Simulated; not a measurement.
Crystals of one structure type (rock salt) and one family of elements, relaxed and computed with plane-wave PAW LDA.

```csv
crystal,K_Hill (GPa),G_Hill (GPa)
LaBi,56.4,29.7
LaSb,60.7,32.3
ScBi,69.7,35.4
LuSb,72.9,43.6
LaAs,75.2,43.4
YAs,88.0,?
ScAs,98.9,60.4
```

Q: Fit a straight line to ln G against ln K and predict the withheld value.

A: Least squares on the 6 shown rows: ln G = 1.29 × ln K + (-1.821), with a scatter of 4 %. For YAs this gives 52.2. The run itself gave 57.2, further off than the typical scatter, but ScBi, one of the fitted rows, lies about as far from the line. Six rows are too few to call YAs an exception.

Standing as an ambient phase not checked: LaBi, rock salt; LaSb, rock salt; ScBi, rock salt; LuSb, rock salt; LaAs, rock salt; YAs, rock salt; ScAs, rock salt. All cells were relaxed under the symmetry of their starts (and spin orders); stability against distortions was not tested throughout. Rows with no word on spin ran without spin polarisation. Spin–orbit coupling is left out wherever it is not named.

Potentials: the later of the program's two PAW sets.
